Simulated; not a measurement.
A starting guess for MgSe:

```yaml
crystal:
  lattice:
    - [1.91286, 1.10439, 3.27386]
    - [-1.91286, 1.10439, 3.27386]
    - [0.00000, -2.20878, 3.27386]
  atoms:
    - { symbol: Mg, position: [0.23760, 0.23760, 0.23760] }
    - { symbol: Se, position: [0.76240, 0.76240, 0.76240] }
```

What pressure and largest force component does PBEsol (plane waves, PAW) find here?

-0.1 GPa and 0.51 eV/Å.

Cell and atoms are relaxed under the start's symmetry. What changes?

The volume shrinks by 2.5 % and the energy changes by -42 meV/atom; space group Fm-3m (from R3m). Structure at the end of this first relaxation, on an 8×8×8 k-mesh:
```yaml
crystal:
  lattice:
    - [1.92645, 1.11223, 3.14585]
    - [-1.92645, 1.11223, 3.14585]
    - [0.00000, -2.22447, 3.14585]
  atoms:
    - { symbol: Mg, position: [0.25000, 0.25000, 0.25000] }
    - { symbol: Se, position: [0.75000, 0.75000, 0.75000] }
```

The cell was relaxed with PBEsol under the symmetry of its start.

Potentials: the later of the program's two PAW sets.
